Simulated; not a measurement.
Relaxed-ion elastic tensor of NbIr (L1₀ or tetragonal B2, P4/mmm) in GPa (Voigt order), the unnamed program at the PBEsol level (PAW); density 15.22 g/cm³, 15.56 Å³ per atom.

```tsv
	1	2	3	4	5	6
1	464	142	216	0.0	0.0	0.0
2	142	464	216	0.0	0.0	0.0
3	216	216	461	0.0	0.0	0.0
4	0.0	0.0	0.0	148	0.0	0.0
5	0.0	0.0	0.0	0.0	148	0.0
6	0.0	0.0	0.0	0.0	0.0	54.6
```

**Question.** Is the crystal mechanically stable?

**Answer.** Yes: the smallest eigenvalue of C is 54.6 GPa.

**Question.** Work out the Voigt, Reuss and Hill averages.

**Answer.** K_V = 282, K_R = 280, K_H = 281; G_V = 125, G_R = 106, G_H = 115 GPa.

**Question.** Give Young's modulus, Poisson's ratio, Pugh's ratio and the universal anisotropy index.

**Answer.** E = 9KG/(3K + G) = 304 GPa; ν = 0.32; K/G = 2.44 (ductile by the Pugh limit of 1.75); A_U = 5G_V/G_R + K_V/K_R − 6 = 0.87.

**Question.** Estimate the sound speeds and the Debye temperature.

**Answer.** v_l = √((K + 4G/3)/ρ) = 5350 m/s, v_t = √(G/ρ) = 2750 m/s, mean 3080 m/s; Θ = (h/k)(3n/4πV)^(1/3) v_m = 368 K.

**Question.** Solve the Christoffel equation for the three sound speeds along x, y, z.

**Answer.** Eigenvalues of C_ijkl n_j n_l equal ρv². In km/s, slowest first: x 1.90, 3.12, 5.52; y 1.90, 3.12, 5.52; z 3.12, 3.12, 5.50.

**Question.** How much does each axis shrink under pressure?

**Answer.** Linear compressibilities β_i = Σ_j S_ij (j = 1 to 3): x 1.3, y 1.3, z 0.93 per TPa.

The workflow started from an entry of the Crystallography Open Database (COD). Its standing as an ambient phase is unchecked. The PBEsol relaxation kept the symmetry of its start; of distortions, only those at the zone centre were tested. No spin polarisation was allowed. As this level gives no gap, shear constants depend on the k-mesh and smearing (Fermi–Dirac, 0.1 eV here). Scalar-relativistic: spin–orbit coupling is off unless named, which matters more the heavier the elements.

Potentials: the later of the program's two PAW sets.
